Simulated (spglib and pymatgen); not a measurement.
Space group Cmcm (No. 63); a = 5.0742 Å, b = 12.1254 Å, c = 4.1494 Å, α = β = γ = 90.00°

```tsv
atom	site	symmetry	x	y	z
Ba	4c	m2m	0.0000	0.1401	0.7500
Si	4c	m2m	0.0000	0.5571	0.2500
```

All Si atoms are moved by 0.15 Å along [010], the rest is kept.

Give the symmetry of the changed crystal and its independent sites.

Orthorhombic, point group mm2 (order 4, from 8), Pearson symbol oS8. Sites in one of the equivalent settings:

Space group Amm2 (No. 38); a = 4.149 Å, b = 5.074 Å, c = 12.125 Å, α = 90.00°, β = 90.00°, γ = 90.00°

```json
[
 {"atom": "Ba", "site": "2a", "symmetry": "mm2", "x": "0.0000", "y": "0.0000", "z": "0.8599"},
 {"atom": "Ba", "site": "2b", "symmetry": "mm2", "x": "0.5000", "y": "0.5000", "z": "0.6401"},
 {"atom": "Si", "site": "2a", "symmetry": "mm2", "x": "0.0000", "y": "0.0000", "z": "0.5695"},
 {"atom": "Si", "site": "2b", "symmetry": "mm2", "x": "0.5000", "y": "0.5000", "z": "0.9552"}
]
```

Structure: Materials Project mp-2499, relaxed with DFT. (spglib and pymatgen; tolerance 0.01 Å.)
